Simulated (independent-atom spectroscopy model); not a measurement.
**X-ray reflectivity of VO₂ / InP / Si**

Simulated: specular X-ray reflectivity by Parratt recursion with Névot-Croce roughness and Henke factors; no beam divergence or background; θ is the grazing angle of incidence, not 2θ. Photon energy 6930.3 eV; layers from the top.

| layer | density (g/cm³) | thickness (nm) | roughness of its top (nm) |
| --- | --- | --- | --- |
| VO₂ | 4.5 | 19.8 | 0.87 |
| InP | 4.43 | 11.2 | 0.52 |
| Si | 2.33 | substrate | 0.46 |

(θ (°), log₁₀ R): (0.090, -0.02), (0.130, -0.03), (0.170, -0.04), (0.210, -0.05), (0.250, -0.07), (0.290, -0.10), (0.330, -0.20), (0.370, -0.70), (0.410, -1.04), (0.450, -1.41), (0.490, -1.73), (0.530, -1.59), (0.570, -1.96), (0.610, -2.61), (0.650, -2.20), (0.690, -2.23), (0.730, -2.76), (0.770, -2.93), (0.810, -2.68), (0.850, -2.91), (0.890, -3.59), (0.930, -3.19), (0.970, -3.00), (1.010, -3.31), (1.050, -4.30), (1.090, -3.69), (1.130, -3.46), (1.170, -3.77), (1.210, -4.57), (1.250, -4.03), (1.290, -3.87), (1.330, -4.30), (1.370, -5.55), (1.410, -4.29), (1.450, -4.11), (1.490, -4.47), (1.530, -6.38), (1.570, -4.85), (1.610, -4.58), (1.650, -4.93), (1.690, -7.03), (1.730, -5.12), (1.770, -4.87), (1.810, -5.21), (1.850, -6.28), (1.890, -5.36), (1.930, -5.10), (1.970, -5.34), (2.010, -6.21), (2.050, -5.94), (2.090, -5.60), (2.130, -5.82), (2.170, -6.61), (2.210, -6.08), (2.250, -5.77), (2.290, -5.90), (2.330, -6.27), (2.370, -6.20), (2.410, -6.02), (2.450, -6.14)

The reflectivity stays below one half from 0.37° on. Away from its ends the grid shows 13 minima deeper than 0.02 in log₁₀ R, and log₁₀ R is -6.1 at 2.45°.
